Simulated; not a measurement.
Task: Each is relaxed and computed with PBE in a plane-wave PAW code. Which is the only metal?
A. SnC, rock salt
B. BeSnN2, R-3m (Sn on 3b, Be on 3a, N on 6c)
C. CaO, rock salt
D. AlN, rock salt

Result: A, SnC, rock salt. SnC: metal; BeSnN2: gap 1.23 eV (indirect); CaO: gap 3.66 eV (indirect); AlN: gap 4.44 eV (indirect). Constructed cells (a structure type filled with these elements, in neither database checked): SnC, rock salt. Typed or built starts, not in the databases checked: BeSnN2, R-3m (Sn on 3b, Be on 3a, N on 6c). Not the usual ambient phase: AlN, rock salt. All cells were relaxed under the symmetry of their starts (and spin orders); stability against distortions was not tested throughout. Spin–orbit coupling is left out wherever it is not named.

Potentials: the earlier of the program's two PAW sets.
